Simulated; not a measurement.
## How far is this ZrC from the hull?

Computed with DFT PBE, scalar-relativistic, plane waves, PAW. Settings: cutoff 420 eV, Γ-centred meshes spaced at most about 0.3 Å⁻¹, and about 0.25 Å⁻¹ or finer for metals (2π included), Gaussian smearing. No spin polarisation.

Energies over the elements count from the elements' standard structures at the same level, with no fitted energy shifts.

All energies are static (0 K, no zero-point motion). The reference form of C is held partly by dispersion forces, which this level lacks.

The competitors are the elements and 2 reference phases of this chemical system (from databases or known types: Zr10C9, ZrC), relaxed at the same level; other known phases may be missing.

The candidate was reached from: 6-connected net, two elements alternating.

```xyz
8
Lattice="3.3108 0.0000 0.0000 -1.6554 2.8672 0.0000 0.0000 0.0000 11.3604" Properties=species:S:1:pos:R:3 pbc="T T T"
Zr    1.6554    0.9557   10.0042
Zr    0.0000    1.9115    1.3562
Zr    0.0000    1.9115    4.3240
Zr    1.6554    0.9557    7.0364
C     0.0000    0.0000    0.0000
C     0.0000    0.0000    5.6802
C     1.6554    0.9557    2.8401
C     0.0000    1.9115    8.5203
```

Problem. Is it stable, and against what?

Solution. Not the lowest form: another structure of the same formula lies lower. Its formation energy is -0.566 eV/atom. The lowest competing phase at this composition is this:

```csv
phase,space group,source,share of atoms,ΔE_f (eV/atom)
ZrC,Fm-3m (No. 225),textbook type,1.0000,-0.858
```

The candidate lies 0.29 eV/atom above this phase. The candidate matches no cell in the subsets of the Crystallography Open Database and the Materials Project at hand. The margin is far too high for a likely synthesis.
